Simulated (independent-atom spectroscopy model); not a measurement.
Computed as the mass-weighted sum of elemental attenuation coefficients from the Elam tables. Densities come from database cells, mostly DFT-relaxed, and some compounds are hypothetical. Photon energy 50 keV.

Task: Order these materials by μ/ρ (cm²/g), smallest first.
A. Ca₄Sb₂S (3.607 g/cm³)
B. BaGaH₅ (3.552 g/cm³)
C. P₂Pd (5.538 g/cm³)
D. Li₃VCr₃O₈ (3.975 g/cm³)
E. Sr₃AlO₄F (4.705 g/cm³)

Result: D (0.9586), E (3.815), C (5.773), A (6.676), B (9.948).
